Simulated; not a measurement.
Question: AlV2C in space group P6_3/mmc (No. 194; Al on 2d, V on 4f, C on 2a) is relaxed with PBE (plane waves, PAW). What lattice parameters of the conventional cell result?

Answer: a = 2.907 Å, c = 13.128 Å.

Question: Give the free coordinates with the occupied sites.

Answer: In one choice of origin and axes:

```json
[
 {"atom": "Al", "site": "2d", "symmetry": "-6m2", "x": "0.6667", "y": "0.3333", "z": "0.2500"},
 {"atom": "V", "site": "4f", "symmetry": "3m.", "x": "0.3333", "y": "0.6667", "z": "0.0850"},
 {"atom": "C", "site": "2a", "symmetry": "-3m.", "x": "0.0000", "y": "0.0000", "z": "0.0000"}
]
```

Question: Is it a metal or does it have a gap at this level?

Answer: No gap at this level.

Symmetry was held in the PBE relaxation. The workflow began spin-polarised and lost its moments.

Potentials: the later of the program's two PAW sets.
